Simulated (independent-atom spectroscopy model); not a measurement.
**Electron-excited X-ray lines of Li₄V₃Fe₂Sb₃O₁₆**

Material: Li₄V₃Fe₂Sb₃O₁₆, density 4.646 g/cm³ (from a DFT-relaxed cell). Calculated thin-foil intensities (RBEB ionisation, xraylib yields and rates) for an ideal detector. Only a fixed set of main lines is modelled (Kα, Kβ; from Sc Lℓ, Lη, Lα, Lβ1-4,6,15, Lγ1-3; from Gd Mα and Mβ, which are rough), and Siegbahn partners within 80 eV are merged at their weighted mean. Lines under 0.5 % are left out.

Conditions: 80 keV beam, spectrum up to 20 keV.

```csv
energy (keV),assignment,relative intensity
0.446,V Lℓ,3.6
0.454,V Lη,1.2
0.511,"V Lα1,2",14.2
0.518,V Lβ1,5.0
0.525,"O Kα1,2",100.0
0.590,"V Lβ3,4",1.2
0.615,Fe Lℓ,1.9
0.628,Fe Lη,0.51
0.705,"Fe Lα1,2",18.0
0.718,Fe Lβ1,5.1
0.792,"Fe Lβ3,4",1.0
3.188,Sb Lℓ,1.3
3.604,"Sb Lα1,2",34.5
3.844,Sb Lβ1,15.0
3.915,"Sb Lβ3,4",5.7
4.101,"Sb Lβ2,15",4.3
4.349,Sb Lγ1,1.9
4.600,"Sb Lγ2,3",1.2
4.950,"V Kα1,2",32.7
5.427,"V Kβ1,3",4.3
6.400,"Fe Kα1,2",20.6
7.058,"Fe Kβ1,3",2.8
```

No peak is listed for Li: its lines are not excited, lie outside the range or fall under the cut.
